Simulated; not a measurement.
Q: Each is relaxed and computed with an electronic-structure code at the LDA level (PAW). Which is the only one with a gap?
A) BW2, I4/mcm (B on 4a, W on 8h)
B) Ti5Si, R32 (Ti on 6c, Ti on 9d, Si on 3b)
C) SrTiO3, I4/mcm (Sr on 4b, Ti on 4c, O on 8h, O on 4a)
D) TiC, CsCl type

A: C, SrTiO3, I4/mcm (Sr on 4b, Ti on 4c, O on 8h, O on 4a). SrTiO3: gap 2.00 eV; TiC: metal; BW2: metal; Ti5Si: metal. Constructed cells (a structure type filled with these elements, in neither database checked): TiC, CsCl type. Not the usual ambient phase: SrTiO3, I4/mcm (Sr on 4b, Ti on 4c, O on 8h, O on 4a); TiC, CsCl type. Standing as an ambient phase not checked: BW2, I4/mcm (B on 4a, W on 8h); Ti5Si, R32 (Ti on 6c, Ti on 9d, Si on 3b). Unstable at this level: TiC, CsCl type; BW2, I4/mcm (B on 4a, W on 8h). All cells were relaxed under the symmetry of their starts (and spin orders); stability against distortions was not tested throughout. Rows with no word on spin ran without spin polarisation. Spin–orbit coupling is left out wherever it is not named.

Potentials: the later of the program's two PAW sets.
